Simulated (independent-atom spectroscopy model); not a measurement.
## Microprobe k-ratios of ScHCl

Material: ScHCl, density 2.769 g/cm³ (from a DFT-relaxed cell). Simulated microprobe data: single-scattering Monte Carlo (8000 tracks, Dirac elastic cross sections, Joy-Luo stopping), k-ratios against notional pure-element standards, absorption on the way out, no fluorescence or Coster-Kronig feeding. H to Be give no line.

Beam 10 keV at normal incidence, take-off angle 40°.

| line | mass share (%) | k-ratio | k / mass fraction | escaping fraction | mean depth (nm) |
| --- | --- | --- | --- | --- | --- |
| Sc Kα | 55.2 | 0.512 | 0.93 | 0.96 | 240 |
| Cl Kα | 43.5 | 0.429 | 0.99 | 0.96 | 280 |

Run: 0.39 s of CPU time on 1 thread of Intel(R) Xeon(R) Processor @ 2.60GHz (shared host), peak memory 0.87 GiB. The time includes the standards where they had not yet been cached.
